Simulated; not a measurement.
The relaxed structure here is a generated cell of Be: the first start was made by a random draw of sites in a space group, and the end was not matched to a known phase here, so it may be hypothetical. Known forms of Be include space group No. 194.

One stationary structure of Be. Space group P6/mmm (No. 191), AFLOW prototype A_hP1_191_a (A_f, as in Sn). All values below come from PBEsol (plane waves to 420 eV, PAW, scalar-relativistic).

```cif
data_Be
_chemical_formula_sum 'Be1'
_space_group_name_H-M_alt 'P6/mmm'
_space_group_IT_number 191
_space_group_name_Hall '-P 6 2'
_cell_length_a 2.14047
_cell_length_b 2.14047
_cell_length_c 2.41823
_cell_angle_alpha 90.000
_cell_angle_beta 90.000
_cell_angle_gamma 120.000
loop_
_atom_site_label
_atom_site_type_symbol
_atom_site_symmetry_multiplicity
_atom_site_Wyckoff_symbol
_atom_site_fract_x
_atom_site_fract_y
_atom_site_fract_z
_atom_site_occupancy
Be1 Be 1 b 0.00000 0.00000 0.50000 1
```

* **Volume per atom**: 9.60 Å³
* **Band gap**: zero (metallic)
* **Density of states at the Fermi level**: about 0.24 states/eV/atom (0.05 eV Fermi–Dirac broadening, 25×25×19 k-mesh)
* **Shortest distances**: Be–Be 2.14 Å
* **k-mesh**: 25×25×19

No spin polarisation in the result.

The run could not lower the symmetry of its start; a shaken copy of this end point relaxes with PBEsol to Fm-3m (No. 225), 0.45 eV/atom lower.
